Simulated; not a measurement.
Values for one crystal, relaxed and computed with plane-wave PAW PBEsol; other levels are named.

```yaml
volume_per_atom: 12.43 Å³
band_gap: 1.41 eV (indirect)
zone_centre_stability: no imaginary mode at Γ
dynamical_stability_on_the_path: unstable, down to 27i cm⁻¹
mechanical_stability: stable (all eigenvalues of C positive)
Pressure derivative B′: 3.3
Young's modulus: 65.1 GPa
```

Question: Which compound is it?
A) Br, molecular I2 type
B) N, α-N2
C) B, I4_132 (B on 8a)
D) Si, diamond

Answer: C, B, I4_132 (B on 8a)

The start of the workflow was typed in or built on a structure type; neither database checked (COD, Materials Project) lists it. It is not the phase usual at ambient conditions (space group No. 166). The PBEsol relaxation kept the symmetry of its start.

Potentials: the earlier of the program's two PAW sets. The files were generated under PBE; for other functionals the program regenerates the frozen cores, and for LDA and PBEsol the local potential too.
